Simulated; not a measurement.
PdI₂ in space group Pnnm (No. 58; Pd on 2a, I on 4g) at seven volumes, PBE in a plane-wave PAW code, shape and atoms relaxed at each. One row is withheld.

```
V (Å³/atom)  P (GPa)
-----------  -------
37.726          0.32
38.970          0.16
40.214          0.07
41.457          0.00
42.701             ?
43.945         -0.10
45.189         -0.09
```

Problem. Fit the shown pressures and predict the withheld one.

Solution. Third-order Birch–Murnaghan: P = (3/2)B₀(x^(7/2) − x^(5/2))[1 + (3/4)(B′ − 4)(x − 1)] with x = (V₀/V)^(2/3). Least squares on the six rows gives V₀ = 41.284 Å³/atom, B₀ = 2.095 GPa, B′ = 12.64. At V = 42.701, x = 0.9778 and P = -0.06 GPa. The run itself gave -0.05 GPa.

The workflow started from a Materials Project entry (that database holds measured and hypothetical structures alike); the Crystallography Open Database copy checked does not list it. COD files the formula under space group No. 14. Whether it is the stable phase at ambient conditions was not checked. The cell was relaxed with PBE under the symmetry of its start; its stability against distortions is not shown here. No spin polarisation was allowed. A crystal of weakly bound chains computed without a dispersion correction: the cell and the soft elastic constants depend strongly on that. Spin–orbit coupling is left out wherever it is not named.

Potentials: the later of the program's two PAW sets.
